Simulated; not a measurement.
## How far is this CdCu from the hull?

All numbers below come from an electronic-structure code, DFT PBE, scalar-relativistic, plane waves, PAW. All cells share a 420 eV cutoff and Γ-centred k meshes spaced at most about 0.3 Å⁻¹ (about 0.25 or finer for metals, 2π included). No spin polarisation.

The zero of energy is the elements' standard structures at the same level; no fitted shifts are applied.

All energies are static (0 K, no zero-point motion).

The competitors are the elements and 2 reference phases of this chemical system (from databases or known types: CdCu, CdCu3), relaxed at the same level; other known phases may be missing.

The candidate was reached from: CdS type (F-43m).

```cif
data_structure
_symmetry_space_group_name_H-M 'P 1'
_symmetry_Int_Tables_number 1
_cell_length_a 4.2243
_cell_length_b 4.2243
_cell_length_c 4.2243
_cell_angle_alpha 60.000
_cell_angle_beta 60.000
_cell_angle_gamma 60.000
_cell_volume 53.30
loop_
_atom_site_label
_atom_site_type_symbol
_atom_site_fract_x
_atom_site_fract_y
_atom_site_fract_z
_atom_site_occupancy
Cd1 Cd 0.00000 0.00000 0.00000 1
Cu1 Cu 0.75000 0.75000 0.75000 1
```

Question: Where does it stand against these competitors?

Answer: Not stable. Its formation energy is 0.653 eV/atom. The lowest competing mixture at this composition is this:

```csv
phase,space group,source,share of atoms,ΔE_f (eV/atom)
Cd,-,element,0.5000,-0.0026
Cu,-,element,0.5000,-0.0001
```

The lowest database cells of Cd (-0.0026) and Cu (-0.0001) lie slightly below the reference, hence the non-zero entries.

The mixture lies at -0.001 eV/atom, and the candidate lies 0.65 eV/atom above it. The candidate matches no cell in the subsets of the Crystallography Open Database and the Materials Project at hand. A phase this far over the hull is unlikely to be made. It has the zinc blende type.
